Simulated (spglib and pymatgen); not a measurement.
```cif
data_Er4N4
_chemical_formula_sum 'Er4 N4'
_space_group_name_H-M_alt 'Fm-3m'
_space_group_IT_number 225
_space_group_name_Hall '-F 4 2 3'
_cell_length_a 4.81760
_cell_length_b 4.81760
_cell_length_c 4.81760
_cell_angle_alpha 90.000
_cell_angle_beta 90.000
_cell_angle_gamma 90.000
loop_
_atom_site_label
_atom_site_type_symbol
_atom_site_symmetry_multiplicity
_atom_site_Wyckoff_symbol
_atom_site_fract_x
_atom_site_fract_y
_atom_site_fract_z
_atom_site_occupancy
Er1 Er 4 a 0.00000 0.00000 0.00000 1
N1 N 4 b 0.50000 0.50000 0.50000 1
```

### Question
Compute the powder pattern for Mo Kα radiation (λ = 0.71073 Å).

### Answer
Simulated powder pattern, Mo Kα, λ = 0.71073 Å (kinematic, ideal powder, no thermal factors, no anomalous dispersion; the 30 strongest lines at most, above 1 %, up to 2θ = 45°):

```csv
2θ (°),d (Å),I/Imax (%),hkl
14.68,2.781,100,(111)
16.97,2.409,72,(200)
24.08,1.703,55,(220)
28.32,1.453,53,(311)
29.61,1.391,20,(222)
34.32,1.204,9.1,(400)
37.51,1.105,22,(331)
38.52,1.077,25,(420)
42.37,0.983,18,(422)
```

Structure: Materials Project mp-19830, relaxed with DFT. Analysis: spglib and pymatgen, 0.01 Å.
